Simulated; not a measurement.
The cell whose phonons are given is a generated cell of AlNi: the first start was made by placing the elements on the sites of a structure type, and the end was not matched to a known phase here, so it may be hypothetical. Known forms of AlNi include space group No. 221.

Phonons of a relaxed structure of AlNi by density-functional perturbation theory (low response-accuracy setting, no LO–TO term) at Γ and zone-boundary points with q components 0 or ½ of the primitive reciprocal vectors. All values below come from PBEsol (plane waves to 420 eV, PAW, scalar-relativistic). Γ-centred k-mesh 20×20×12, Fermi–Dirac smearing 0.05 eV. The values are rounded to 5 cm⁻¹; in metals and narrow-gap cells they move by 10 % and more with mesh and smearing.

```
CELL_PARAMETERS angstrom
      2.72488     0.00000     0.00000
     -1.36244     2.35981     0.00000
      0.00000     0.00000     3.78251
ATOMIC_POSITIONS crystal
  Al 0.00000 0.00000 0.00000
  Ni 0.66667 0.33333 0.50000
```

Space group P-6m2 (No. 187).

| q | wavenumbers (cm⁻¹; i marks imaginary) |
|---|---|
| Γ | 0 (×3), 225 (×2), 370 |
| M (½, 0, 0) | 130, 175, 210, 275, 310, 425 |
| A (0, 0, ½) | 130 (×2), 185 (×2), 225, 355 |
| L (½, 0, ½) | 150, 160, 200, 270, 335, 420 |

Problem. What do these wavenumbers say about the structure?

Solution. No instability shows at these points (nothing beyond 15i cm⁻¹, the threshold used here). Other wavevectors were not sampled, so this does not prove stability.

No spin polarisation in the result. A magnetic state may lie lower.
